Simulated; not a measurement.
In r²SCAN in a plane-wave PAW code, CoO in the nearly rock salt structure (R-3m) relaxes to a = 2.995 Å, c = 7.302 Å. Co has 6 nearest neighbours from 2.11 Å (octahedral); O has 6 nearest neighbours from 2.11 Å (octahedral). Against the elements it lies at -1.05 eV/atom, with no fitted shifts.

The Kohn–Sham gap is 0.86 eV (indirect). The valence maximum lies at F and the conduction minimum at T, in the Brillouin zone of the antiferromagnetic cell, which is doubled along c. The electron mass is 1.3, 1.3, 2.8 mₑ (principal values). The hole mass is 3.2, 5.3, 9.5 mₑ (principal values). The magnetic state found is antiferromagnetic.

The bulk modulus is 198 GPa. Bader charges are Co +1.32, O -1.32 e.

The cell lies within 0.08 Å of space group Fm-3m (rock salt), so the lower symmetry may be a remainder of the relaxation or due to the spin order. Symmetry was held in the r²SCAN relaxation, as lowered by the spin order. Magnetic state: antiferromagnetic, chosen from 5 collinear starts compared on coarse meshes (ties went to the first, and starts can fall back to one state), not a proven ground state. Textbook magnetic order: antiferromagnetic. Other orbital occupations within this spin state were not tried. No Hubbard U is applied. The references are the lowest solids computed at this level, not always the standard phases (solids in place of the gases).

Potentials: the earlier of the program's two PAW sets. The files were generated under PBE; for other functionals the program regenerates the frozen cores, and for LDA and PBEsol the local potential too.
